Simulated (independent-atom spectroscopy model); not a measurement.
CoSi₂: electron backscattering and penetration

Material: CoSi₂, density 4.95 g/cm³ (nominal value). Simulated by single-scattering Monte Carlo in a thick homogeneous target (6000 tracks per energy, so values carry statistical noise): Dirac partial-wave elastic cross sections of free atoms and continuous slowing down by the Joy-Luo formula, without straggling or secondary electrons. Tracks are followed down to 3 % of the beam energy or 100 eV, whichever is larger.

Beam tilt 30° from the normal.

| beam (keV) | backscatter coefficient | mean exit energy / beam energy | depth holding 99 % of tracks (nm) | median deposition depth (nm) | radius holding 90 % of exits (nm) |
| --- | --- | --- | --- | --- | --- |
| 2 | 0.27 | 0.68 | 42 | 13 | 23 |
| 3 | 0.29 | 0.67 | 78 | 24 | 46 |
| 20 | 0.27 | 0.67 | 1700 | 560 | 1100 |

Run: 0.61 s of CPU time on 1 thread of Intel(R) Xeon(R) Processor @ 2.60GHz (shared host), peak memory 0.87 GiB.
